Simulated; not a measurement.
RhCl₃ (C2/m) was relaxed and computed twice (plane waves, PAW), once with r²SCAN and once with r²SCAN+D4.

|  | run 1 | run 2 |
|---|---|---|
| cell | a = 6.0066 Å, b = 10.4031 Å, c = 6.2297 Å, α = 90.00°, β = 107.65°, γ = 90.00° | a = 5.977 Å, b = 10.353 Å, c = 6.027 Å, α = γ = 90.00°, β = 108.33° |
| gap (eV) | 1.83 | 1.80 |
| ΔH_f (eV/atom) | -0.80 | -0.78 |

Question: Which run used which functional?

Answer: Run 1 is r²SCAN, run 2 is r²SCAN+D4.

Standing as an ambient phase not checked: RhCl3, C2/m (Rh on 4g, Cl on 8j, Cl on 4i). Weakly bound layers, chains or molecules computed without a dispersion correction, so cells and soft constants are ill determined: RhCl3, C2/m (Rh on 4g, Cl on 8j, Cl on 4i) with r²SCAN. All cells were relaxed under the symmetry of their starts (and spin orders); stability against distortions was not tested throughout. Rows with no word on spin ran without spin polarisation. Scalar-relativistic: spin–orbit coupling is off unless named, which matters more the heavier the elements.

Potentials: the later of the program's two PAW sets.

The program is a plane-wave DFT code.

Formation energies count from the lowest solids of the elements computed at the same level, not from gases.
